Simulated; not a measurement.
The cell whose phonons are given is a generated cell of Bi: the first start was made by placing the elements on the sites of a structure type, and the end was not matched to a known phase here, so it may be hypothetical. Known forms of Bi include space group No. 166.

Phonons of a relaxed structure of Bi by density-functional perturbation theory (low response-accuracy setting, no LO–TO term) at Γ and zone-boundary points with q components 0 or ½ of the primitive reciprocal vectors. Computed with r2SCAN (plane waves to 500 eV, PAW, scalar-relativistic). Γ-centred k-mesh 14×14×14, Fermi–Dirac smearing 0.05 eV. The values are rounded to 5 cm⁻¹; in metals and narrow-gap cells they move by 10 % and more with mesh and smearing.

```yaml
crystal:
  lattice:
    - [3.25358, 0.00000, 0.00000]
    - [0.00000, 3.25358, 0.00000]
    - [0.00000, 0.00000, 3.25358]
  atoms:
    - { symbol: Bi, position: [0.00000, 0.00000, 0.00000] }
```

Space group Pm-3m (No. 221), simple cubic type.

```json
[
 {"q": "Γ", "wavenumbers (cm⁻¹; i marks imaginary)": "0 (×3)"},
 {"q": "X (½, 0, 0)", "wavenumbers (cm⁻¹; i marks imaginary)": "10i (×2), 40"},
 {"q": "M (½, ½, 0)", "wavenumbers (cm⁻¹; i marks imaginary)": "25, 50 (×2)"},
 {"q": "R (½, ½, ½)", "wavenumbers (cm⁻¹; i marks imaginary)": "130i (×3)"}
]
```

It is dynamically unstable: imaginary modes at R (½, ½, ½) (130i cm⁻¹). The pair at X (10i cm⁻¹) is so close to zero that its sign is not settled at this mesh, smearing and response accuracy.

Following the mode at R (½, ½, ½) (one member of a degenerate set): The pattern moves Bi by 1.00 (largest amplitude of each element, relative to the largest of all) and lowers the symmetry to I4/mmm (No. 139) in a cell of 2 atoms. On relaxation it does not go back: it reaches I4/mmm (No. 139), 0.04 eV/atom below the parent; volume +4.7 %. The relaxation stayed in this symmetry and started along only one direction of the threefold mode, so its end may be a saddle and need not be the lowest structure that the instability leads to. Displacement along the body diagonal, with a rhombohedral strain, would lead towards the known form (No. 166); that path is not shown here.

Space group I4/mmm (No. 139); a = 4.583 Å, b = 4.583 Å, c = 6.869 Å, α = 90.00°, β = 90.00°, γ = 90.00°

```json
[
 {"atom": "Bi", "site": "4e", "symmetry": "4mm", "x": "0.0000", "y": "0.0000", "z": "0.2817"}
]
```
(The calculation used a cell of 2 atoms; values per cell refer to that cell.)

No spin polarisation in the result.
